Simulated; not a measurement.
An input:

Input:
```yaml
crystal:
  lattice:
    - [0.0, 3.3495238625, 3.3495238625]
    - [3.3495238625, 0.0, 3.3495238625]
    - [3.3495238625, 3.3495238625, 0.0]
  atoms:
    - { symbol: Rb, position: [0.0, 0.0, 0.0] }
    - { symbol: Cl, position: [0.5, 0.5, 0.5] }
kpoints:
  mp_grid: { grid: [7, 7, 7] }
  band_path:
    path:
      - [[0.0, 0.0, 0.0], [0.5, 0.0, 0.5], [0.625, 0.25, 0.625]]  # Γ-X-U
      - [[0.375, 0.375, 0.75], [0.0, 0.0, 0.0], [0.5, 0.5, 0.5], [0.5, 0.25, 0.75], [0.5, 0.0, 0.5]]  # K-Γ-L-W-X
      - [VBM, CBM]
    npoints: 18
basis: { xc_grid: 2 }
hamiltonian:
  xc: pbe
  pseudopotentials: { kind: paw }
scf:
  n_extra_bands: 8
  convergence: { dr2_threshold: 0.0000000001 }
  occupations: { method: fixed }
checkpoint: { write: static.run }
output:
  forces: true
  stress: true
  eigenvalues: true
  cutoff_correction: 700 eV
  dos:
    e_range: [-15.0, 12.0]
    de: 0.05
    nscf_kmesh: { grid: [11, 11, 11] }
    projected: { site_lists: { cell: [Cl, Rb] } }
```

**Question.** How many symmetry operations and irreducible k-points will the run report?

**Answer.** 48 operations, 20 of 343 k-points.

**Question.** With a cutoff of 420 eV, how many plane waves at Γ?

**Answer.** 1459.

It took about 11 core-seconds (a rough figure) on shared server cores.

Space group Fm-3m (rock salt). The cell was relaxed with PBE under the symmetry of its start.

Potentials: the later of the program's two PAW sets.

The program is a plane-wave DFT code.
